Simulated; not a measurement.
Sc₂C:
```yaml
crystal:
  lattice:
    - [3.66074, 0.00000, 0.00000]
    - [0.00000, 3.66074, 0.00000]
    - [0.00000, 0.00000, 6.49844]
  atoms:
    - { symbol: Sc, position: [0.00000, 0.00000, 0.00000] }
    - { symbol: Sc, position: [0.50000, 0.50000, 0.00000] }
    - { symbol: Sc, position: [0.50000, 0.00000, 0.37564] }
    - { symbol: Sc, position: [0.00000, 0.50000, 0.62436] }
    - { symbol: C, position: [0.50000, 0.00000, 0.72924] }
    - { symbol: C, position: [0.00000, 0.50000, 0.27076] }
```

Relaxed with r²SCAN+D4. Special points in fractions of this cell's reciprocal vectors: Γ (0.000, 0.000, 0.000); X (0.000, 0.500, 0.000); M (0.500, 0.500, 0.000); Z (0.000, 0.000, 0.500); R (0.000, 0.500, 0.500); A (0.500, 0.500, 0.500).

Q: List the band energies nearest the Fermi level at these points for r²SCAN+D4 (plane waves, PAW).

A: In eV from the Fermi level; about four levels below and three above (degenerate sets whole), none deeper than 8.9 eV; points with the same levels are listed once.

```
k                          below                above
-  -----------------------------  -------------------
Γ        -0.88 -0.63 -0.63 -0.38       0.17 1.79 1.79
X        -2.04 -2.04 -0.51 -0.51  1.14 1.14 1.69 1.69
M        -2.47 -2.47 -0.13 -0.13  0.10 0.10 1.04 1.04
Z  -1.02 -1.02 -0.68 -0.61 -0.35  0.67 1.35 1.38 1.38
R        -1.95 -1.95 -0.33 -0.33  1.36 1.36 2.04 2.04
A        -2.33 -2.33 -0.55 -0.55  0.59 0.59 0.71 0.71
```

Space group P4/nmm. A made-up cell: these elements were put on the sites of a structure type; neither database checked (COD, Materials Project) lists it. Whether it is the stable phase at ambient conditions was not checked. The cell was relaxed with r²SCAN+D4 under the symmetry of its start; whether a distortion lowers the energy is not shown. The run is not spin-polarised.

Potentials: the earlier of the program's two PAW sets. The files were generated under PBE; for other functionals the program regenerates the frozen cores, and for LDA and PBEsol the local potential too.
